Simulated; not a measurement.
A starting guess for ZrSi₂:

```xyz
6
Lattice="1.8650 -7.3600 0.0000 1.8650 7.3600 0.0000 0.0000 0.0000 3.6700" Properties=species:S:1:pos:R:3 pbc="T T T"
Si     1.8650    -6.4621     2.7525
Si     1.8650     6.4621     0.9175
Si     1.8650     3.6800     2.7525
Si     1.8650    -3.6800     0.9175
Zr     1.8650    -1.5309     2.7525
Zr     1.8650     1.5309     0.9175
```

### Question
What pressure and largest force component does PBE (plane waves, PAW) find here?

### Answer
-0.5 GPa and 0.94 eV/Å.

### Question
Cell and atoms are relaxed under the start's symmetry. What changes?

### Answer
The volume grows by 0.1 % and the energy changes by -20 meV/atom; space group Cmcm. Structure at the end of this first relaxation, on a coarse k-mesh:
```xyz
6
Lattice="1.8517 -7.4077 0.0000 1.8517 7.4077 0.0000 0.0000 0.0000 3.6779" Properties=species:S:1:pos:R:3 pbc="T T T"
Si     1.8517    -6.6236     2.7584
Si     1.8517     6.6236     0.9195
Si     1.8517     3.7070     2.7584
Si     1.8517    -3.7070     0.9195
Zr     1.8517    -1.5650     2.7584
Zr     1.8517     1.5650     0.9195
```

The cell was relaxed with PBE under the symmetry of its start. The run is not spin-polarised.

Potentials: the later of the program's two PAW sets.
